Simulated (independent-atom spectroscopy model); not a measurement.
Peak areas are calculated for a homogeneous solid (computed cross sections, dipole angular factors, TPP-2M paths, tabulated binding energies of the elements, no chemical shifts). The TPP-2M gap parameter is set to 0, which shortens the paths if the solid is an insulator. Listed are full shells bound by more than 14 eV, with kinetic energy above 150 eV and area above 1 % of the strongest (a doublet is listed only if both partners pass the cuts on binding and kinetic energy, and then whole if its stronger partner passes 1 %); Auger lines and the 2s levels of N, O and F are left out, and shallow levels are bands in real solids. Conditions: photon energy 1486.7 eV, 90° between source and analyser; density 3.792 g/cm³.

**Question.** Which composition gives this spectrum?

```tsv
binding energy (eV)	relative intensity
25.4	9.1
32.6	9.8
44.3	7.1
58.7	6.3
346.2	49.5
349.7	25.3
438.4	41.4
453.8	47.8
460.2	24.5
532.0	100.0
560.9	31.4
```

In this model the signal per atom, relative to the largest, is 0.690 for the peak at 346.2, 1.00 for the peak at 453.8, 0.597 for the peak at 532.0.

A. Ca₃Ti₂O₇
B. CaTi₂O₅
C. CaTi₄O₈
D. CaTi₂O₄

**Answer.** A. Assignments: 25.4 Ca 3p, 32.6 Ti 3p, 44.3 Ca 3s, 58.7 Ti 3s, 346.2 Ca 2p3/2, 349.7 Ca 2p1/2, 438.4 Ca 2s, 453.8 Ti 2p3/2, 460.2 Ti 2p1/2, 532.0 O 1s, 560.9 Ti 2s. Intensity over signal per atom gives Ca 49.5/0.690 ≈ 72, Ti 47.8/1.00 ≈ 48, O 100.0/0.597 ≈ 170, in the ratio 3 : 2 : 7.
